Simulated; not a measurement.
## Is this AlCu₂ stable against decomposition?

Theory: DFT PBE, scalar-relativistic, plane waves, PAW. Settings: cutoff 420 eV, Γ-centred meshes spaced at most about 0.3 Å⁻¹, and about 0.25 Å⁻¹ or finer for metals (2π included), Gaussian smearing. No spin polarisation.

Formation energies are uncorrected and refer to the elements' standard structures at the same level.

These are static total energies at zero pressure.

The competitors are the elements and 6 reference phases of this chemical system (from databases or known types: Al2Cu, Al3Cu, Al3Cu2, Al4Cu9, AlCu, AlCu3), relaxed at the same level; other known phases may be missing.

The candidate was reached from: Al and Cu ordered on hcp sites.

```yaml
crystal:
  lattice:
    - [2.72250, 0.00000, 0.00000]
    - [-1.36125, 2.35775, 0.00000]
    - [0.00000, 0.00000, 12.24957]
  atoms:
    - { symbol: Al, position: [0.00000, 0.00000, 0.83068] }
    - { symbol: Al, position: [0.00000, 0.00000, 0.16932] }
    - { symbol: Cu, position: [0.00000, 0.00000, 0.50000] }
    - { symbol: Cu, position: [0.33333, 0.66667, 0.00000] }
    - { symbol: Cu, position: [0.33333, 0.66667, 0.33426] }
    - { symbol: Cu, position: [0.33333, 0.66667, 0.66574] }
```

The lowest competing mixture at this composition:

```csv
phase,space group,source,share of atoms,ΔE_f (eV/atom)
AlCu,P-1 (No. 2),Materials Project,0.1333,-0.220
Al4Cu9,P-43m (No. 215),Materials Project,0.8667,-0.217
```

Task: What are the hull's energy here, the candidate's formation energy and its margin?

Result: The hull lies at -0.217 eV/atom, the weighted sum of the last column. The candidate has -0.080 eV/atom, which is 137 meV/atom above it. The candidate matches no cell in the subsets of the Crystallography Open Database and the Materials Project at hand. It is metastable at best. Whether it is a true minimum wasn't tested by phonons.
